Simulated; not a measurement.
Sn:
```xyz
1
Lattice="-1.6208 1.6208 2.5229 1.6208 -1.6208 2.5229 1.6208 1.6208 -2.5229" Properties=species:S:1:pos:R:3 pbc="T T T"
Sn     0.0000     0.0000     0.0000
```

Relaxed with PBEsol. Special points in fractions of this cell's reciprocal vectors: Γ (0.000, 0.000, 0.000); X (0.000, 0.000, 0.500); P (0.250, 0.250, 0.250); N (0.000, 0.500, 0.000); M (0.500, 0.500, -0.500); S (0.353, 0.647, -0.353); S0 (-0.353, 0.353, 0.353); R (-0.206, 0.206, 0.500); G (0.500, 0.500, -0.206).

**Question.** List the band energies nearest the Fermi level at these points for DFT-PBEsol with PAW potentials.

**Answer.** In eV from the Fermi level; about four levels below and three above (degenerate sets whole), none deeper than 8.9 eV; … stands for higher levels left out; points with the same levels are listed once.

```json
[
 {"k": "Γ", "below": "–", "above": "7.82 7.82 7.87 …"},
 {"k": "X", "below": "-4.42 -3.50", "above": "1.32 2.01 …"},
 {"k": "P", "below": "-4.16 -1.84 -1.84", "above": "0.12 …"},
 {"k": "N", "below": "-6.88 -4.82", "above": "4.84 6.77 …"},
 {"k": "M", "below": "-5.92 -4.31", "above": "2.91 2.91 …"},
 {"k": "S", "below": "-5.45 -2.88 -2.36", "above": "4.27 …"},
 {"k": "R", "below": "-4.63 -2.06 -1.54 -0.44", "above": "…"}
]
```

Space group I4/mmm (body-centred tetragonal). This cell is hypothetical: its c axis is longer than a, whereas tin's known body-centred tetragonal high-pressure phase has c shorter than a. It is computed here at zero pressure and temperature. The PBEsol relaxation kept the symmetry of its start. At this level it comes out mechanically unstable, by a small negative shear constant (C66 of -2.3 GPa), which in a metal can depend on the k-mesh. Scalar-relativistic: spin–orbit coupling is off unless named, which matters more the heavier the elements.

Potentials: the earlier of the program's two PAW sets. The files were generated under PBE; for other functionals the program regenerates the frozen cores, and for LDA and PBEsol the local potential too.
